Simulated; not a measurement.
AlP (wurtzite, P6_3mc) at seven volumes, plane-wave PAW PBEsol, shape and atoms relaxed at each. One row is withheld.

```tsv
V (Å³/atom)	P (GPa)	gap on the k-mesh (eV)
18.621	9.93	1.72
19.235	6.10	1.76
19.849	?	?
20.463	0.00	1.82
21.077	-2.42	1.85
21.691	-4.48	1.87
22.304	-6.25	1.89
```

### Question
Fit the shown pressures and predict the withheld one.

### Answer
P = (3/2)B₀(x^(7/2) − x^(5/2))[1 + (3/4)(B′ − 4)(x − 1)] with x = (V₀/V)^(2/3). Least squares on the six rows gives V₀ = 20.463 Å³/atom, B₀ = 86.7 GPa, B′ = 4.13. At V = 19.849, x = 1.0205 and P = 2.81 GPa. The run itself gave 2.82 GPa.

### Question
Do the same for the gap.

### Answer
A parabola in y = ln(V/V₀) gives E_g = 1.82 + (0.9)y + (-2)y² eV; at y = -0.0305 that is 1.79 eV. The run gave 1.79 eV.

The workflow started from a Materials Project entry (that database holds measured and hypothetical structures alike); the Crystallography Open Database copy checked does not list it. It is not the phase usual at ambient conditions (space group No. 216). The PBEsol relaxation kept the symmetry of its start; whether a distortion lowers the energy is not shown.

Potentials: the later of the program's two PAW sets.
